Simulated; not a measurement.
Zn₃BiO and its competing phases

The calculation used DFT PBE, scalar-relativistic, plane waves, PAW. Settings: cutoff 420 eV, Γ-centred meshes spaced at most about 0.3 Å⁻¹, and about 0.25 Å⁻¹ or finer for metals (2π included), Gaussian smearing. No spin polarisation.

Energies over the elements count from the elements' standard structures at the same level (O₂ as a molecule), with no fitted energy shifts.

Temperature and zero-point effects are left out. Spin–orbit coupling, which can matter for Bi, is left out.

The competitors are the elements and 11 reference phases of this chemical system (from databases or known types, among them Bi13O20, Bi2O3, Bi2O5, Bi3O2, Bi4O7, BiO2, Zn5O12, ZnBi), relaxed at the same level; other known phases may be missing.

The candidate was reached from: random cell.

```
Zn Bi O
1.0
     5.59176    0.00000    0.00000
     0.00000    5.59176    0.00000
     0.00000    0.00000    4.36931
Zn Bi O
3 1 1
Cartesian
  2.7959 0.0000 2.1847
  0.0000 2.7959 2.1847
  2.7959 2.7959 0.0000
  0.0000 0.0000 2.1847
  0.0000 0.0000 0.0000
```

**Question.** Is it stable, and against what?

**Answer.** Not stable. Its formation energy is 0.293 eV/atom. The lowest competing mixture at this composition is this:

```tsv
phase	space group	source	share of atoms	ΔE_f (eV/atom)
Zn	-	element	0.4000	-0.0039
Bi	-	element	0.2000	-0.0015
ZnO	P6_3mc (No. 186)	COD	0.4000	-1.424
```

The lowest database cells of Zn (-0.0039) and Bi (-0.0015) lie slightly below the reference, hence the non-zero entries.

The mixture lies at -0.571 eV/atom, and the candidate lies 0.86 eV/atom above it. The candidate matches no cell in the subsets of the Crystallography Open Database and the Materials Project at hand. The margin is far too high for a likely synthesis.
